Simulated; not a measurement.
Q: IrW in space group Pmma (No. 51; Ir on 2f, W on 2e) is relaxed with the unnamed program at the PBEsol level (PAW). What lattice parameters of the conventional cell result?

A: a = 4.438 Å, b = 2.758 Å, c = 4.809 Å.

Q: Give the free coordinates with the occupied sites.

A: In one choice of origin and axes:

```json
[
 {"atom": "Ir", "site": "2f", "symmetry": "mm2", "x": "0.2500", "y": "0.5000", "z": "0.6761"},
 {"atom": "W", "site": "2e", "symmetry": "mm2", "x": "0.2500", "y": "0.0000", "z": "0.1725"}
]
```

The workflow started from an entry of the Crystallography Open Database (COD). Its standing as an ambient phase is unchecked. The PBEsol relaxation kept the symmetry of its start; whether a distortion lowers the energy is not shown. No spin polarisation was allowed. Axis ratios of metals converge slowly with the k-mesh, so a and c are less sure than the volume. Scalar-relativistic: spin–orbit coupling is off unless named, which matters more the heavier the elements.

Potentials: the later of the program's two PAW sets.
